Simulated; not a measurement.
MnCl2:
Space group R-3m, hexagonal axes (No. 166); a = 3.6778 Å, b = 3.6778 Å, c = 17.5974 Å, α = 90.00°, β = 90.00°, γ = 120.00°

```
atom  site  symmetry       x       y       z
----  ----  --------  ------  ------  ------
Mn      3a       -3m  0.0000  0.0000  0.0000
Cl      6c        3m  0.0000  0.0000  0.2547
```
(The calculation used a cell of 3 atoms; values per cell refer to that cell.)
The run is spin-polarised, with ferromagnetic order.

Relaxed at zero pressure with r²SCAN+D4 (plane waves, PAW).

Q: The volume is raised by 3 % and shape and atoms relax at that volume. What pressure results, and how do the axes share the change?

A: -0.5 GPa; a 0.4 %, b 0.4 %, c 2.2 %; the energy rises by 1 meV/atom.

Q: The gap sampled on the k-mesh is 2.79 eV before. And after?

A: 2.85 eV.

Q: Give the new structure.

A: 
Space group R-3m, hexagonal axes (No. 166); a = 3.693 Å, b = 3.693 Å, c = 17.977 Å, α = 90.00°, β = 90.00°, γ = 120.00°

| atom | site | symmetry | x | y | z |
|---|---|---|---|---|---|
| Mn | 3a | -3m | 0.0000 | 0.0000 | 0.0000 |
| Cl | 6c | 3m | 0.0000 | 0.0000 | 0.2564 |

The phase is kept; no other phase was compared at this pressure.

The first step of the workflow began from a Materials Project structure, measured or hypothetical; the Crystallography Open Database files this formula in space group No. 166, but the cells were not matched. Its standing as an ambient phase is unchecked. Symmetry was held in the r²SCAN+D4 relaxation; its stability against distortions is not shown here. The state is ferromagnetic and not the ground state: of 4 collinear orders compared on coarse meshes, the three antiferromagnetic ones came out lower, by less than 1 meV/atom, with wider gaps (2.89 to 3.10 eV against 2.77 eV). Other orbital occupations within this spin state were not tried. No Hubbard U is applied.

Potentials: the later of the program's two PAW sets.
